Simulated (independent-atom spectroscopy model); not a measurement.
## Ion backscattering of Zr₃V₉Ge₁₀

Material: Zr₃V₉Ge₁₀, density 7.206 g/cm³ (from a DFT-relaxed cell). Simulated ion backscattering from a thin film (Rutherford cross sections with L'Ecuyer screening, mean atomic weights, no energy loss or resonances); ideal resolution, and atoms about as light as the ion give no peak.

Input settings:

```yaml
task: "rbs"
elements: ["Zr", "V", "Ge"]
counts: [3, 9, 10]
density: 7.206   # g/cm^3
ion: "Li"
ion_energy: 2.0   # MeV
scattering_angle: 120   # deg
```

Conditions: 2 MeV ⁷Li ions, scattering angle 120°.

| energy (keV) | assignment | relative intensity | kinematic factor | cross section (b/sr) |
| --- | --- | --- | --- | --- |
| 1319 | V | 46.1 | 0.6596 | 2.67 |
| 1495 | Ge | 100.0 | 0.7477 | 5.21 |
| 1587 | Zr | 46.9 | 0.7935 | 8.15 |
